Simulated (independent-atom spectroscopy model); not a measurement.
k-ratios are calculated against notional pure-element standards by Monte Carlo with 8000 tracks; absorption is included, secondary fluorescence is not, and H to Be give no line.

Q: At 25 keV and take-off angle 40° a compound of density 16.342 g/cm³ gives the k-ratios Ti Kα 0.0469, Au Mα 0.926. It holds only these elements. What is its simplest formula?

A: The composition follows by iterating the matrix correction: TiAu₄, with mass fractions Ti 5.7 %, Au 94.3 %. The matrix corrections, mass fraction over k-ratio, are Ti 1.22, Au 1.02; the escaping fractions of the generated X-rays are Ti 0.65, Au 0.57.

Run: 0.63 s of CPU time on 1 thread of Intel(R) Xeon(R) Processor @ 2.60GHz (shared host), peak memory 0.87 GiB. The time includes the standards where they had not yet been cached.
